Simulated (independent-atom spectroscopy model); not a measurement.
## X-ray reflectivity of Pt / Be / Pd / Nb₂O₅ / SiC

Model calculation of the specular X-ray reflectivity by Parratt recursion with Névot-Croce roughness and Henke factors; no beam divergence or background; θ is the grazing angle of incidence, not 2θ. Photon energy 17479.3 eV; layers from the top.

```tsv
layer	density (g/cm³)	thickness (nm)	roughness of its top (nm)
Pt	18.69	11.4	0.5
Be	1.59	29.6	0.44
Pd	10.57	8.67	0.92
Nb₂O₅	4.32	42.1	0.72
SiC	3.21	substrate	0.17
```

(θ (°), log₁₀ R): (0.060, -0.02), (0.070, -0.03), (0.080, -0.03), (0.090, -0.04), (0.100, -0.04), (0.110, -0.05), (0.120, -0.05), (0.130, -0.06), (0.140, -0.06), (0.150, -0.07), (0.160, -0.08), (0.170, -0.09), (0.180, -0.10), (0.190, -0.11), (0.200, -0.12), (0.210, -0.14), (0.220, -0.17), (0.230, -0.22), (0.240, -0.22), (0.250, -0.27), (0.260, -0.37), (0.270, -0.54), (0.280, -0.67), (0.290, -0.89), (0.300, -1.29), (0.310, -1.73), (0.320, -1.78), (0.330, -1.40), (0.340, -1.21), (0.350, -1.25), (0.360, -1.42), (0.370, -1.30), (0.380, -1.22), (0.390, -1.37), (0.400, -1.82), (0.410, -2.25), (0.420, -2.05), (0.430, -2.30), (0.440, -3.63), (0.450, -2.61), (0.460, -2.21), (0.470, -2.21), (0.480, -2.21), (0.490, -2.08), (0.500, -1.99), (0.510, -2.05), (0.520, -2.06), (0.530, -2.13), (0.540, -2.25), (0.550, -2.58)

The reflectivity stays below one half from 0.26° on. Away from its ends the grid shows 4 minima deeper than 0.02 in log₁₀ R, and log₁₀ R is -2.6 at 0.55°. Above the critical angle this step would barely resolve the fastest fringes.
